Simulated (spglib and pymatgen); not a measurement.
Space group Fm-3m (No. 225); a = 6.021 Å, b = 6.021 Å, c = 6.021 Å, α = 90.00°, β = 90.00°, γ = 90.00°

| atom | site | symmetry | x | y | z |
|---|---|---|---|---|---|
| Sn | 4a | m-3m | 0.0000 | 0.0000 | 0.0000 |
| Se | 4b | m-3m | 0.5000 | 0.5000 | 0.5000 |

Question: List the strongest reflections for Ag Kα radiation (λ = 0.560885 Å).

Answer: Simulated powder pattern, Ag Kα, λ = 0.560885 Å (kinematic, ideal powder, no thermal factors, no anomalous dispersion; the 30 strongest lines at most, above 1 %, up to 2θ = 30°):

```
2θ (°)  d (Å)  I/Imax (%)          hkl
------  -----  ----------  -----------
9.25    3.476         7.2        (111)
10.69   3.010         100        (200)
15.14   2.129          80        (220)
17.77   1.815         4.1        (311)
18.57   1.738          30        (222)
21.48   1.505          15        (400)
23.43   1.381         1.7        (331)
24.05   1.346          42        (420)
26.38   1.229          31        (422)
28.01   1.159         1.2  (511)+(333)
```

Structure: Materials Project mp-2693, relaxed with DFT. Worked out with spglib and pymatgen to 0.01 Å.
